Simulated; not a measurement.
Consider the following.

TeO2:
```cif
data_O8Te4
_chemical_formula_sum 'Te4 O8'
_space_group_name_H-M_alt 'P 1'
_space_group_IT_number 1
_cell_length_a 4.84474
_cell_length_b 4.84474
_cell_length_c 7.70328
_cell_angle_alpha 90.000
_cell_angle_beta 90.000
_cell_angle_gamma 90.000
loop_
_space_group_symop_operation_xyz
  'x, y, z'
loop_
_atom_site_label
_atom_site_type_symbol
_atom_site_fract_x
_atom_site_fract_y
_atom_site_fract_z
_atom_site_occupancy
Te1 Te 0.97008 0.97008 0.50000 1
Te2 Te 0.52992 0.47008 0.75000 1
Te3 Te 0.02992 0.02992 0.00000 1
Te4 Te 0.47008 0.52992 0.25000 1
O1 O 0.73800 0.86113 0.31598 1
O2 O 0.63887 0.23800 0.56598 1
O3 O 0.26200 0.13887 0.81598 1
O4 O 0.36113 0.76200 0.06598 1
O5 O 0.23800 0.63887 0.43402 1
O6 O 0.13887 0.26200 0.18402 1
O7 O 0.76200 0.36113 0.93402 1
O8 O 0.86113 0.73800 0.68402 1
```

This is the r²SCAN-relaxed structure.

### Question
All from plane-wave PAW r²SCAN, unless another level is named. Estimate the band gap.

### Answer
3.43 eV (indirect).

### Question
And the hole effective mass?

### Answer
1.2, 3.0, 6.9 mₑ (principal values).

### Question
Give the weight of the valence-edge state by species (Voronoi cells).

### Answer
O 70 %, Te 30 %.

### Question
Predict the valence-band maximum.

### Answer
on the Γ–X line, 69 % of the way from Γ.

### Question
Predict the weight of the conduction-edge state by species (Voronoi cells).

### Answer
Te 56 %, O 44 %.

Space group P4_12_12. The workflow started from a Materials Project entry (that database holds measured and hypothetical structures alike); the Crystallography Open Database files this formula in space group No. 92, but the cells were not matched. Whether it is the stable phase at ambient conditions was not checked. The r²SCAN relaxation kept the symmetry of its start; its stability against distortions is not shown here. Scalar-relativistic: spin–orbit coupling is off unless named, which matters more the heavier the elements.

Potentials: the later of the program's two PAW sets.
